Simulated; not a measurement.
BP (zinc blende, F-43m) at seven volumes, r²SCAN (plane waves, PAW), scaled uniformly. One row is withheld.

| V (Å³/atom) | P (GPa) | gap on the k-mesh (eV) |
|---|---|---|
| 10.619 | ? | ? |
| 10.969 | 11.76 | 1.33 |
| 11.319 | 5.46 | 1.37 |
| 11.669 | 0.00 | 1.41 |
| 12.019 | -4.74 | 1.45 |
| 12.370 | -8.84 | 1.49 |
| 12.720 | -12.40 | 1.52 |

Task: Fit the shown pressures and predict the withheld one.

Result: P = (3/2)B₀(x^(7/2) − x^(5/2))[1 + (3/4)(B′ − 4)(x − 1)] with x = (V₀/V)^(2/3). Least squares on the six rows gives V₀ = 11.669 Å³/atom, B₀ = 169 GPa, B′ = 3.78. At V = 10.619, x = 1.0649 and P = 19.04 GPa. The run itself gave 19.04 GPa.

Task: Do the same for the gap.

Result: A parabola in y = ln(V/V₀), fitted to the six shown gaps, gives 1.28 eV at y = -0.0943. The run gave 1.28 eV.

The r²SCAN relaxation kept the symmetry of its start; phonons on a q-mesh show no instability.

Potentials: the earlier of the program's two PAW sets. The files were generated under PBE; for other functionals the program regenerates the frozen cores, and for LDA and PBEsol the local potential too.
